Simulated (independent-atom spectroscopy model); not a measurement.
## TbAg₂: electron backscattering and penetration

Material: TbAg₂, density 9.778 g/cm³ (from a cell in the Crystallography Open Database). Simulated by single-scattering Monte Carlo in a thick homogeneous target (6000 tracks per energy, so values carry statistical noise): Dirac partial-wave elastic cross sections of free atoms and continuous slowing down by the Joy-Luo formula, without straggling or secondary electrons. Tracks are followed down to 3 % of the beam energy or 100 eV, whichever is larger.

Beam tilt 45° from the normal.

```csv
beam (keV),backscatter coefficient,mean exit energy / beam energy,depth holding 99 % of tracks (nm),median deposition depth (nm),radius holding 90 % of exits (nm)
2,0.49,0.73,31,7.6,17
10,0.51,0.77,310,83,170
30,0.51,0.79,1800,490,990
```

Run: 1.3 s of CPU time on 1 thread of Intel(R) Xeon(R) Processor @ 2.60GHz (shared host), peak memory 0.87 GiB.
